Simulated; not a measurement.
An input:

Input:
```yaml
crystal:
  lattice:
    - [6.2635774694, 0.0, 0.0]
    - [-3.1317887347, 5.4244172071, 0.0]
    - [0.0, 0.0, 3.9590356993]
  atoms:
    - { symbol: Hf, position: [0.0, 0.5870253811, 0.5] }
    - { symbol: Hf, position: [0.5870253811, 0.0, 0.5] }
    - { symbol: Hf, position: [0.4129746189, 0.4129746189, 0.5] }
    - { symbol: Si, position: [0.6666666667, 0.3333333333, 0.0] }
    - { symbol: Si, position: [0.3333333333, 0.6666666667, 0.0] }
    - { symbol: Cu, position: [0.2466780992, 0.0, 0.0] }
    - { symbol: Cu, position: [0.7533219008, 0.7533219008, 0.0] }
    - { symbol: Cu, position: [0.0, 0.2466780992, 0.0] }
    - { symbol: Cu, position: [0.0, 0.0, 0.5] }
kpoints:
  mp_grid: { grid: [8, 8, 10] }
  band_path:
    path:
      - [[0.0, 0.0, 0.0], [0.5, 0.0, 0.0], [0.3333333333, 0.3333333333, 0.0], [0.0, 0.0, 0.0], [0.0, 0.0, 0.5], [0.5, 0.0, 0.5], [0.3333333333, 0.3333333333, 0.5], [0.0, 0.0, 0.5]]  # Γ-M-K-Γ-A-L-H-A
      - [[0.5, 0.0, 0.5], [0.5, 0.0, 0.0]]  # L-M
      - [[0.3333333333, 0.3333333333, 0.5], [0.3333333333, 0.3333333333, 0.0]]  # H-K
    npoints: 12
hamiltonian:
  xc: r2scan
  pseudopotentials: { kind: paw }
scf:
  n_extra_bands: 18
  convergence: { dr2_threshold: 0.0000000001 }
  occupations: { method: gaussian, width: 0.05 }
checkpoint: { write: metal.run }
output:
  forces: true
  stress: true
  eigenvalues: true
  cutoff_correction: 700 eV
  dos:
    e_range: [-15.0, 12.0]
    de: 0.05
    nscf_kmesh: { grid: [12, 12, 16] }
    projected: { site_lists: { cell: [Cu, Hf, Si] } }
```

How many symmetry operations and irreducible k-points will the run report?

12 operations, 60 of 640 k-points.

With a cutoff of 500 eV, how many plane waves at Γ?

3411.

It took about 8 core-minutes (a rough figure) on shared server cores.

Space group P-62m. The workflow started from a Materials Project entry (that database holds measured and hypothetical structures alike); the Crystallography Open Database copy checked does not list it. Its standing as an ambient phase is unchecked. The r²SCAN relaxation kept the symmetry of its start; whether a distortion lowers the energy is not shown. The run is not spin-polarised. Spin–orbit coupling is left out wherever it is not named.

Potentials: the later of the program's two PAW sets.

The program is a plane-wave DFT code.
